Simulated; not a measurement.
## Computed properties of NaWO3

NaWO3:
```
CELL_PARAMETERS angstrom
      3.87566     0.00000     0.00000
      0.00000     3.87566     0.00000
      0.00000     0.00000     3.87566
ATOMIC_POSITIONS crystal
  Na 0.00000 0.00000 0.00000
  W  0.50000 0.50000 0.50000
  O  0.50000 0.50000 0.00000
  O  0.00000 0.50000 0.50000
  O  0.50000 0.00000 0.50000
```

Space group Pm-3m (No. 221), cubic perovskite; conventional cell a = b = c = 3.8757 Å, α = β = γ = 90.00°.

Method: r²SCAN (plane waves, PAW). The cell and atoms are relaxed at this level. Other levels are named where they apply.

### Cell and energy

| Quantity | Value |
|---|---|
| Volume per atom | 11.64 Å³ |
| Density | 7.27 g/cm³ |
| Formation energy from the elements (no fitted shifts) | -2.27 eV/atom |

### Electronic structure

| Property | Value |
|---|---|
| Electronic character | metallic (no gap) |
| Density of states at the Fermi level | 0.19 states/eV per atom (mean over ±0.08 eV) |
| Gap with spin–orbit coupling | none (metallic) |

### Mechanics

| Property | Result |
|---|---|
| Bulk modulus (Birch–Murnaghan fit) | 230 GPa |
| Pressure derivative B′ | 4.4 |
| Elastic constants (relaxed ions, GPa) | C11 = 510, C12 = 90.6, C44 = 73.1 |
| Mechanical stability | stable (all eigenvalues of C positive) |
| Hill bulk and shear moduli | 230 and 113 GPa |
| Young's modulus | 292 GPa |
| Poisson's ratio | 0.29 |
| Debye temperature from the elastic constants | 578 K |

### Phonons

| Quantity | Result |
|---|---|
| Highest zone-centre frequency | 676 cm⁻¹ |
| Zone-centre stability | no imaginary mode at Γ |

### Charges

| Item | Result |
|---|---|
| Bader charges | Na +0.91, W +2.84, O -1.25 e |

The workflow started from an entry of the Crystallography Open Database (COD). Its standing as an ambient phase is unchecked. Symmetry was held in the r²SCAN relaxation. No spin polarisation was allowed. No Hubbard U is applied. With an odd number of electrons in the cell and no spin polarisation, the count alone makes it a metal. As this level gives no gap, shear constants depend on the k-mesh and smearing (Fermi–Dirac, 0.1 eV here). As this level gives no gap, phonon frequencies hold no LO–TO term and depend on the k-mesh and smearing (Fermi–Dirac, 0.1 eV here). The references are the lowest solids computed at this level, not always the standard phases (solids in place of the gases). Spin–orbit coupling is left out wherever it is not named.

Potentials: the later of the program's two PAW sets.
